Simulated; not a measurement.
LaNiO₃:
```cif
data_La6Ni6O18
_chemical_formula_sum 'La6 Ni6 O18'
_space_group_name_H-M_alt 'R-3c :H'
_space_group_IT_number 167
_space_group_name_Hall '-R 3 2"c'
_cell_length_a 5.40786
_cell_length_b 5.40786
_cell_length_c 12.94942
_cell_angle_alpha 90.000
_cell_angle_beta 90.000
_cell_angle_gamma 120.000
loop_
_atom_site_label
_atom_site_type_symbol
_atom_site_symmetry_multiplicity
_atom_site_Wyckoff_symbol
_atom_site_fract_x
_atom_site_fract_y
_atom_site_fract_z
_atom_site_occupancy
La1 La 6 a 0.00000 0.00000 0.25000 1
Ni1 Ni 6 b 0.00000 0.00000 0.00000 1
O1 O 18 e 0.54792 0.54792 0.25000 1
```
(The calculation used a cell of 10 atoms; values per cell refer to that cell.)

Relaxed at zero pressure with PBEsol (plane waves, PAW).

The volume is lowered by 3 % and shape and atoms relax at that volume. What pressure results, and how do the axes share the change?

6.2 GPa; a -1.1 %, b -1.1 %, c -0.8 %; the energy rises by 6 meV/atom.

Give the new structure.


Space group R-3c, hexagonal axes (No. 167); a = 5.3482 Å, b = 5.3482 Å, c = 12.8425 Å, α = 90.00°, β = 90.00°, γ = 120.00°

| atom | site | symmetry | x | y | z |
|---|---|---|---|---|---|
| La | 6a | 32 | 0.0000 | 0.0000 | 0.2500 |
| Ni | 6b | -3. | 0.0000 | 0.0000 | 0.0000 |
| O | 18e | .2 | 0.5432 | 0.5432 | 0.2500 |

The phase is kept; no other phase was compared at this pressure.

The first step of the workflow began from a Materials Project structure, measured or hypothetical; the Crystallography Open Database files this formula in space group No. 167, but the cells were not matched. Its standing as an ambient phase is unchecked. Symmetry was held in the PBEsol relaxation; whether a distortion lowers the energy is not shown. The workflow began spin-polarised and lost its moments. No Hubbard U is applied. Spin–orbit coupling is left out wherever it is not named.

Potentials: the earlier of the program's two PAW sets. The files were generated under PBE; for other functionals the program regenerates the frozen cores, and for LDA and PBEsol the local potential too.
